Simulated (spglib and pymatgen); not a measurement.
Film: CoAs3, Im-3 (No. 204), a = b = c = 8.1982 Å, α = β = γ = 90.00°.

Substrate: Si, Fd-3m, origin choice 1 (No. 227), a = b = c = 5.4437 Å, α = β = γ = 90.00°; face (110).

**Question.** How well do low-index faces of CoAs3 match Si (110)? Give a small common cell within about 3 % in length and 1 % in angle.

**Answer.** This is not unique; one that fits is lattice matching after Zur and McGill, cells up to 250 Å², about 3 % in length and 1 % in angle, strain as put on the film; geometry alone, chemistry at the interface ignored.

| film face | film meshes | substrate meshes | area (Å²) | side 1 (Å) | side 2 (Å) | angle (°) | strain 1 (%) | strain 2 (%) |
|---|---|---|---|---|---|---|---|---|
| (001) | none | – | – | – | – | – | – | – |
| (110) | 4 | 9 | 188.6 | 11.55 | 16.33 | 90.0 | -0.4 | -0.4 |
| (111) | none | – | – | – | – | – | – | – |
| (211) | none | – | – | – | – | – | – | – |

Si: Coordinates from mp-149 of the Materials Project (computed, not measured).

Structure: Materials Project mp-452, relaxed with DFT. By spglib and pymatgen, symprec 0.01 Å.
